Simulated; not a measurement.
CsSbF6:
```
CELL_PARAMETERS angstrom
      3.93763     2.27339     2.69670
     -3.93763     2.27339     2.69670
      0.00000    -4.54679     2.69670
ATOMIC_POSITIONS crystal
  Cs 0.50000 0.50000 0.50000
  Sb 0.00000 0.00000 0.00000
  F  0.69753 0.07749 0.81219
  F  0.30247 0.92251 0.18781
  F  0.81219 0.69753 0.07749
  F  0.18781 0.30247 0.92251
  F  0.07749 0.81219 0.69753
  F  0.92251 0.18781 0.30247
```

Plane-wave PAW r²SCAN gives a gap of 6.39 eV without spin–orbit coupling, maximum at L, minimum at Γ.

### Question
What happens when spin–orbit coupling is switched on?

### Answer
The gap is nearly the same, to 6.39 eV; maximum at L, minimum at Γ.

### Question
Give the electron effective mass with spin–orbit coupling.

### Answer
0.80, 0.80, 0.90 mₑ (principal values).

### Question
Give the hole effective mass with spin–orbit coupling.

### Answer
7.5, 11, 28 mₑ (principal values).

Space group R-3. The workflow started from a Materials Project entry (that database holds measured and hypothetical structures alike); the Crystallography Open Database files this formula in space group No. 148, but the cells were not matched. Whether it is the stable phase at ambient conditions was not checked. The cell was relaxed with r²SCAN under the symmetry of its start; whether a distortion lowers the energy is not shown.

Potentials: the later of the program's two PAW sets.
